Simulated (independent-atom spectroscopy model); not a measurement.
**X-ray reflectivity of Co / Si**

Calculated: specular X-ray reflectivity by Parratt recursion with Névot-Croce roughness and Henke factors; no beam divergence or background; θ is the grazing angle of incidence, not 2θ. Photon energy 10000 eV; layers from the top.

| layer | density (g/cm³) | thickness (nm) | roughness of its top (nm) |
| --- | --- | --- | --- |
| Co | 7.95 | 2.36 | 0.69 |
| Si | 2.33 | substrate | 0.79 |

```
θ (°)  log₁₀ R
  0.1    -0.03
 0.15    -0.06
  0.2    -0.50
 0.25    -0.84
  0.3    -1.07
 0.35    -1.26
  0.4    -1.44
 0.45    -1.61
  0.5    -1.77
 0.55    -1.92
  0.6    -2.08
 0.65    -2.24
  0.7    -2.40
 0.75    -2.56
  0.8    -2.73
 0.85    -2.91
  0.9    -3.09
 0.95    -3.27
    1    -3.47
 1.05    -3.67
  1.1    -3.88
 1.15    -4.10
  1.2    -4.34
 1.25    -4.58
  1.3    -4.83
 1.35    -5.08
  1.4    -5.33
 1.45    -5.56
  1.5    -5.76
 1.55    -5.92
  1.6    -6.03
 1.65    -6.13
  1.7    -6.21
 1.75    -6.29
  1.8    -6.39
 1.85    -6.49
  1.9    -6.60
 1.95    -6.73
    2    -6.86
 2.05    -7.01
  2.1    -7.17
 2.15    -7.33
  2.2    -7.51
 2.25    -7.69
  2.3    -7.88
 2.35    -8.08
  2.4    -8.29
 2.45    -8.50
  2.5    -8.72
 2.55    -8.94
```

The reflectivity stays below one half from 0.2° on. Away from its ends the grid shows no minima deeper than 0.02 in log₁₀ R, and log₁₀ R is -8.9 at 2.55°.
